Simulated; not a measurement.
Yb:
```
CELL_PARAMETERS angstrom
      3.45095     0.00000     0.00000
     -1.72547     2.98861     0.00000
      0.00000     0.00000     5.69329
ATOMIC_POSITIONS crystal
  Yb 0.33333 0.66667 0.25000
  Yb 0.66667 0.33333 0.75000
```

Relaxed with LDA. Special points in fractions of this cell's reciprocal vectors: Γ (0.000, 0.000, 0.000); M (0.500, 0.000, 0.000); K (0.333, 0.333, 0.000); A (0.000, 0.000, 0.500); L (0.500, 0.000, 0.500); H (0.333, 0.333, 0.500).

**Question.** List the band energies nearest the Fermi level at these points for DFT-LDA with PAW potentials.

**Answer.** In eV from the Fermi level; about four levels below and three above (degenerate sets whole), none deeper than 8.9 eV; points with the same levels are listed once.

```tsv
k	below	above
Γ	-0.33 -0.33 -0.30 -0.30	1.05 2.91 3.02 3.02
M	-0.35 -0.33 -0.29 -0.17	0.52 2.09 2.85
K	-0.34 -0.34 -0.34 -0.17 -0.17	0.08 0.13 1.91 1.91
A	-0.32 -0.32 -0.32 -0.32 -0.30 -0.30	1.65 1.65 3.00 3.00 3.00 3.00
L	-0.34 -0.34 -0.33 -0.33	0.69 0.69 2.10 2.10
H	-0.39 -0.39 -0.35 -0.35	0.28 0.28 0.30 0.30
```

Space group P6_3/mmc (hcp (Mg type)). The workflow started from an entry of the Crystallography Open Database (COD), which files this formula under 2 space groups. It is not the phase usual at ambient conditions (space group No. 225). Symmetry was held in the LDA relaxation; whether a distortion lowers the energy is not shown. The workflow began spin-polarised and lost its moments. The volume moved by -29 % from the start of the relaxation. That start is a measured cell of hcp Yb, so LDA makes the crystal far too dense, and the levels belong to this compressed cell. The 4f shell is in the valence. No Hubbard U is applied. Scalar-relativistic: spin–orbit coupling is off; it would split the 4f levels just below the Fermi level by more than their whole spread here.

Potentials: the later of the program's two PAW sets.
